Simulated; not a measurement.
Ga2Pt:
```cif
data_Ga8Pt4
_chemical_formula_sum 'Ga8 Pt4'
_space_group_name_H-M_alt 'Fm-3m'
_space_group_IT_number 225
_space_group_name_Hall '-F 4 2 3'
_cell_length_a 5.86778
_cell_length_b 5.86778
_cell_length_c 5.86778
_cell_angle_alpha 90.000
_cell_angle_beta 90.000
_cell_angle_gamma 90.000
loop_
_atom_site_label
_atom_site_type_symbol
_atom_site_symmetry_multiplicity
_atom_site_Wyckoff_symbol
_atom_site_fract_x
_atom_site_fract_y
_atom_site_fract_z
_atom_site_occupancy
Ga1 Ga 8 c 0.25000 0.25000 0.25000 1
Pt1 Pt 4 a 0.00000 0.00000 0.00000 1
```
(The calculation used a cell of 3 atoms; values per cell refer to that cell.)

Relaxed with LDA.

Question: Decompose the optical modes at the zone centre into irreducible representations, and say which are infrared and Raman allowed.

Answer: Point group m-3m: Γ_opt = T1u + T2g. Infrared: T1u. Raman: T2g.

Question: Assign frequencies (DFPT, LDA in a plane-wave PAW code).

Answer: T1u 172, T2g 175 cm⁻¹.

The first step of the workflow began from a Materials Project structure, measured or hypothetical; the Crystallography Open Database files this formula in space group No. 225, but the cells were not matched. Whether it is the stable phase at ambient conditions was not checked. The cell was relaxed with LDA under the symmetry of its start; of distortions, only those at the zone centre were tested. The run is not spin-polarised. As this level gives no gap, phonon frequencies hold no LO–TO term and depend on the k-mesh and smearing (Fermi–Dirac, 0.1 eV here). Spin–orbit coupling is left out wherever it is not named.

Potentials: the later of the program's two PAW sets.
